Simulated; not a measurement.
AgI:
```
AgI
1.0
    0.00000     2.95004     2.95004
    2.95004     0.00000     2.95004
    2.95004     2.95004     0.00000
Ag I
1 1
Direct
  0.00000   0.00000   0.00000
  0.50000   0.50000   0.50000
```

Relaxed with LDA. Special points in fractions of this cell's reciprocal vectors: Γ (0.000, 0.000, 0.000); X (0.500, 0.000, 0.500); U (0.625, 0.250, 0.625); K (0.375, 0.375, 0.750); L (0.500, 0.500, 0.500); W (0.500, 0.250, 0.750).

**Question.** List the band energies nearest the valence-band maximum at these points for the unnamed program at the LDA level (PAW).

**Answer.** In eV from the valence-band maximum; about four levels below and three above (degenerate sets whole), none deeper than 8.9 eV; points with the same levels are listed once.

| k | below | above |
|---|---|---|
| Γ | -3.75 -3.75 -3.75 -1.66 -1.66 -1.66 | 0.89 8.12 8.12 8.12 |
| X | -3.35 -3.35 -3.08 -2.99 -2.99 | 0.16 5.27 9.66 |
| U | -3.40 -3.08 -2.85 -1.62 | 1.77 5.89 7.98 |
| L | -3.47 -3.47 -3.08 0.00 0.00 | 2.89 4.97 4.97 |
| W | -3.21 -3.05 -3.05 -2.44 | 3.12 5.75 6.88 6.88 |

Space group Fm-3m (rock salt). This is a known high-pressure phase of the composition, computed here at zero pressure and temperature. The LDA relaxation kept the symmetry of its start; phonons show weakly imaginary modes. No spin polarisation was allowed. Scalar-relativistic: spin–orbit coupling is off unless named, which matters more the heavier the elements.

Potentials: the earlier of the program's two PAW sets. The files were generated under PBE; for other functionals the program regenerates the frozen cores, and for LDA and PBEsol the local potential too.
